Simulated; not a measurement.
Si$_{3}$N$_{4}$ in space group P6_3/m (No. 176; Si on 6h, N on 2c, N on 6h) under volume change, LDA (plane waves, PAW), shape and atoms relaxed at each volume.

| V (Å³/atom) | E − E(relaxed) (meV/atom) | P (GPa) | gap on the k-mesh (eV) |
|---|---|---|---|
| 9.336 | 75.7 | 28.23 | 4.53 |
| 9.644 | 32.0 | 17.47 | 4.44 |
| 9.952 | … | … | … |
| 10.259 | 0.0 | -0.01 | 4.24 |
| 10.567 | 6.9 | -7.06 | 4.14 |
| 10.875 | 26.5 | -13.18 | 4.03 |
| 11.183 | … | … | … |

Q: What belongs in the gaps?

A: 
- 9.952, E − E(relaxed) (meV/atom): 7.6
- 9.952, P (GPa): 8.12
- 9.952, gap on the k-mesh (eV): 4.34
- 11.183, E − E(relaxed) (meV/atom): 57.1
- 11.183, P (GPa): -18.46
- 11.183, gap on the k-mesh (eV): 3.94

Q: What does a third-order Birch–Murnaghan fit give for V₀, B₀ and B′?

A: V₀ = 10.26 Å³/atom, B₀ = 252 GPa, B′ = 3.7.

Q: How does the gap respond to pressure near equilibrium?

A: dE_g/d ln V ≈ -3.3 eV, so dE_g/dP = −(dE_g/d ln V)/B₀ ≈ 13 meV/GPa (for the gap sampled on this mesh).

Symmetry was held in the LDA relaxation; phonons on a q-mesh show no instability.

Potentials: the later of the program's two PAW sets.
